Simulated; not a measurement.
YCo$_{3}$B$_{2}$ in space group P6/mmm (No. 191; Y on 1a, Co on 3g, B on 2c) is relaxed with PBEsol (plane waves, PAW). What lattice parameters of the conventional cell result?

a = 4.954 Å, c = 2.970 Å.

Is it a metal or does it have a gap at this level?

No gap at this level.

The first step of the workflow began from a Materials Project structure, measured or hypothetical; the Crystallography Open Database files this formula in space group No. 191, but the cells were not matched. Whether it is the stable phase at ambient conditions was not checked. The cell was relaxed with PBEsol under the symmetry of its start; of distortions, only those at the zone centre were tested. The workflow began spin-polarised and lost its moments. Spin–orbit coupling is left out wherever it is not named.

Potentials: the later of the program's two PAW sets.
